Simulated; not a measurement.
**Property card for La**

La:
```yaml
crystal:
  lattice:
    - [3.57408, 0.00000, 0.00000]
    - [-1.78704, 3.09524, 0.00000]
    - [0.00000, 0.00000, 5.90496]
  atoms:
    - { symbol: La, position: [0.33333, 0.66667, 0.25000] }
    - { symbol: La, position: [0.66667, 0.33333, 0.75000] }
```

Space group P6_3/mmc (No. 194), hcp (Mg type); conventional cell a = b = 3.574 Å, c = 5.905 Å, α = β = 90.00°, γ = 120.00°.

Method: the unnamed program at the LDA level (PAW). The cell and atoms are relaxed at this level. Other levels are named where they apply.

**Cell and energy**

- Volume per atom = 32.66 Å³
- Density = 7.06 g/cm³

**Electronic structure**

- Electronic character: metallic (no gap)
- Density of states at the Fermi level: 1.7 states/eV per atom (mean over ±0.08 eV)

**Mechanics**

- Bulk modulus (Birch–Murnaghan fit) = 26.9 GPa
- Pressure derivative B′ = 1.8
- Elastic constants (relaxed ions, GPa) = C11 = 50.3, C12 = 11.0, C13 = 18.1, C33 = 54.9, C44 = 7.7
- Mechanical stability = stable (all eigenvalues of C positive)
- Hill bulk and shear moduli = 27.6 and 13.0 GPa
- Young's modulus = 33.8 GPa
- Poisson's ratio = 0.30
- Debye temperature from the elastic constants = 141 K

**Phonons**

- Highest zone-centre frequency: 87 cm⁻¹
- Zone-centre stability: no imaginary mode at Γ

The workflow started from an entry of the Crystallography Open Database (COD). Its sites differ from those of the usual phase in this space group: another stacking or structure type. The cell was relaxed with LDA under the symmetry of its start. As this level gives no gap, shear constants depend on the k-mesh and smearing (Fermi–Dirac, 0.1 eV here). As this level gives no gap, phonon frequencies hold no LO–TO term and depend on the k-mesh and smearing (Fermi–Dirac, 0.1 eV here). Axis ratios of metals converge slowly with the k-mesh, so a and c are less sure than the volume. Spin–orbit coupling is left out wherever it is not named.

Potentials: the earlier of the program's two PAW sets. The files were generated under PBE; for other functionals the program regenerates the frozen cores, and for LDA and PBEsol the local potential too.
